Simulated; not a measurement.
RbYSe2, relaxation

Run with:

```bash
dft run input.yaml --threads 2 --pin off --max-ram 3584MiB --backend cpu --events-out ev --progress --plain --runs-dir out
```

The input file (plane waves):

```yaml
crystal:
  lattice:
    - [4.16072649, 0.05007698, -0.01183304]
    - [-2.03699533, 3.70280195, -0.03786716]
    - [-2.08816923, 1.12245992, 7.96421516]
  atoms:
    - { symbol: "Y", position: [0.506118, 0.501204, 0.49662] }
    - { symbol: Rb, position: [0.984412, 0.979114, 0.987553] }
    - { symbol: Se, position: [0.2251, 0.732227, 0.692181] }
    - { symbol: Se, position: [0.77854, 0.246467, 0.306368] }
kpoints:
  mp_grid: { grid: [5, 5, 3], shift: [0.0, 0.5, 0.0] }
magnetization:
  spin_polarized: false
scf:
  occupations: { method: gaussian, width: 0.0176 }
  lower_state_search: "off"
hamiltonian:
  pseudopotentials: { kind: paw }
  xc: r2scan
basis:
  ecutwfc: 500
  fft_grid_basis: typed
relax:
  max_steps: 40
  cell: { p_target: 0.0 }
output:
  forces: true
  stress: true
  eigenvalues: true
  bader: true
  populations: true
  elf: true
  write_potential: true
  volumetric_format: npy
  dos:
    e_range: [-12, 8]
    de: 0.05
    projected: { site_lists: { Rb: [Rb], Se: [Se], "Y": ["Y"] } }
  write_density: true
checkpoint:
  read: saved_state
```

Origin of the cell: a known structure type with other elements, at an estimated volume, so it need not be a known compound.

The saved state is a converged single point of the same cell.

Steps («new basis» is an SCF on plane waves selected anew at the same cell):

```tsv
step	ΔF (meV/atom)	max force component (eV/Å)	P (GPa)	volume (Å³)	SCF iterations	step was
1	0.0	0.542	0.61	123.63	5	accepted
2	-23.4	0.328	-0.59	123.70	7	accepted
3	-30.7	0.036	0.17	122.49	6	accepted
4	-30.9	0.004	0.02	122.73	5	accepted
5	-30.9	0.000	0.01	122.80	5	accepted
6	-30.9	0.000	0.01	122.80	5	new basis
```

Before:

Space group P1 (No. 1); the run's cell has a = 4.161 Å, b = 4.226 Å, c = 8.310 Å, α = 76.65°, β = 104.62°, γ = 118.12°. Shortest distances: Se–Y 2.78 Å, Rb–Se 3.35 Å.

The relaxed structure.

Space group R-3m (No. 166); the run's cell has a = 4.227 Å, b = 4.223 Å, c = 8.313 Å, α = 75.30°, β = 104.73°, γ = 120.03°. Shortest distances: Se–Y 2.89 Å, Rb–Se 3.43 Å.

```xyz
4
Lattice="4.2267 0.0001 -0.0002 -2.1132 3.6560 -0.0007 -2.1136 1.2169 7.9467" Properties=species:S:1:pos:R:3 pbc="T T T"
Y     0.0246    2.3938    3.9386
Rb    0.0245    4.8303    7.9116
Se   -2.0887    3.6125    5.4974
Se    2.1379    1.1751    2.3798
```

* Free energy lowered by: 30.9 meV/atom
* Volume change: -0.67 %
* Final pressure: 0.01 GPa
* Relaxation steps listed: 6
* Gap on the mesh: 2.58 eV

Time: 2.7 min on 2 threads of Arm Neoverse V1, with other jobs on the host, peak memory 0.69 GiB, from a saved density.
